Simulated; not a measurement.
Given:

ZnPt:
```xyz
2
Lattice="2.8769 0.0000 0.0000 0.0000 2.8769 0.0000 0.0000 0.0000 3.5265" Properties=species:S:1:pos:R:3 pbc="T T T"
Zn     1.4385     1.4385     1.7632
Pt     0.0000     0.0000     0.0000
```

This is the PBE-relaxed structure. x, y and z are the axes in which the lattice vectors are written.

Q: All from the unnamed program at the PBE level (PAW), unless another level is named. Estimate the Young's modulus.

A: 172 GPa.

Q: What about the highest zone-centre frequency?

A: 5.69 THz.

Q: Give the elastic constants (relaxed ions, GPa).

A: C11 = 292, C12 = 94.4, C13 = 148, C33 = 211, C44 = 76.3, C66 = 53.7.

Space group P4/mmm (L1₀ or tetragonal B2). The workflow started from a Materials Project entry (that database holds measured and hypothetical structures alike); the Crystallography Open Database files this formula in space group No. 123, but the cells were not matched. Whether it is the stable phase at ambient conditions was not checked. The PBE relaxation kept the symmetry of its start; of distortions, only those at the zone centre were tested. No spin polarisation was allowed. As this level gives no gap, shear constants depend on the k-mesh and smearing (Fermi–Dirac, 0.1 eV here). As this level gives no gap, phonon frequencies hold no LO–TO term and depend on the k-mesh and smearing (Fermi–Dirac, 0.1 eV here). Scalar-relativistic: spin–orbit coupling is off unless named, which matters more the heavier the elements.

Potentials: the later of the program's two PAW sets.
